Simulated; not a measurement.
Polymorphs of Pb$_{2}$SeS, each relaxed with the unnamed program at the PBEsol level (PAW):

A: P4/mmm
a = b = 4.2483 Å, c = 6.0037 Å, α = β = γ = 90.00°

| atom | site | symmetry | x | y | z |
|---|---|---|---|---|---|
| Pb | 1a | 4/mmm | 0.0000 | 0.0000 | 0.0000 |
| Pb | 1d | 4/mmm | 0.5000 | 0.5000 | 0.5000 |
| Se | 1c | 4/mmm | 0.5000 | 0.5000 | 0.0000 |
| S | 1b | 4/mmm | 0.0000 | 0.0000 | 0.5000 |

B: R-3m
a = 4.2444 Å, b = 4.2444 Å, c = 20.7876 Å, α = 90.00°, β = 90.00°, γ = 120.00°

```tsv
atom	site	symmetry	x	y	z
Pb	6c	3m	0.0000	0.0000	0.2467
Se	3a	-3m	0.0000	0.0000	0.0000
S	3b	-3m	0.0000	0.0000	0.5000
```

Rank these by energy per atom at 0 K (lowest first), as PBEsol gives it.

B (+0 meV/atom), A (+9 meV/atom)

Give each one's gap.

A 0.07 eV; B 0.17 eV.

Standing as an ambient phase not checked: A; B. Both are ordered models of the rock-salt solid solution Pb(S,Se), in which S and Se share one site at random. All cells were relaxed under the symmetry of their starts (and spin orders); stability against distortions was not tested throughout. Spin–orbit coupling is left out wherever it is not named.

Energies hold the estimated change up to a 700 eV cutoff; steps of a few meV lie near the error of the meshes.

Potentials: the later of the program's two PAW sets.
